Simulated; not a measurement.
# BaTe as a free-standing sheet: computed properties

BaTe:
```xyz
4
Lattice="4.9062 0.0000 0.0000 0.0000 4.9062 0.0000 0.0000 0.0000 33.0000" Properties=species:S:1:pos:R:3 pbc="T T F"
Ba     0.0000     2.4531    14.8245
Te     2.4531     0.0000    14.7156
Te     0.0000     2.4531    18.2844
Ba     2.4531     0.0000    18.1755
```
The layer is periodic in x and y and isolated along z.

Method: r²SCAN+D4 in a plane-wave PAW code. Lattice and atoms are relaxed at this level; other levels are named.

### Structure

```json
{
  "In-plane lattice": "a = 4.906 Å",
  "distance_between_the_outermost_nuclei": "3.57 Å"
}
```

### Electronic structure

```json
{
 "band_gap": "2.14 eV (direct)",
 "valence_band_maximum": "at Γ",
 "conduction_band_minimum": "at Γ",
 "Ionisation potential (Kohn–Sham)": "4.48 eV",
 "Electron affinity (Kohn–Sham)": "2.33 eV",
 "Electron effective mass, in the valley at Γ": "0.28 mₑ",
 "Hole effective mass, in the valley at Γ": "along x and y, band 1: 0.49 mₑ; band 2: 0.25 mₑ (the bands are degenerate at Γ and warped: along the diagonals band 1 is much heavier and band 2 lighter)",
 "HSE06 gap on the r²SCAN+D4 cell": "2.49 eV",
 "HSE06 ionisation potential": "4.74 eV"
}
```

Space group P4/nmm (square). The layer was typed in or built on a layer type; whether it exists free-standing was not checked. Symmetry was held in the r²SCAN+D4 relaxation; whether a distortion lowers the energy is not shown. Spin–orbit coupling is left out wherever it is not named.

Potentials: the later of the program's two PAW sets.
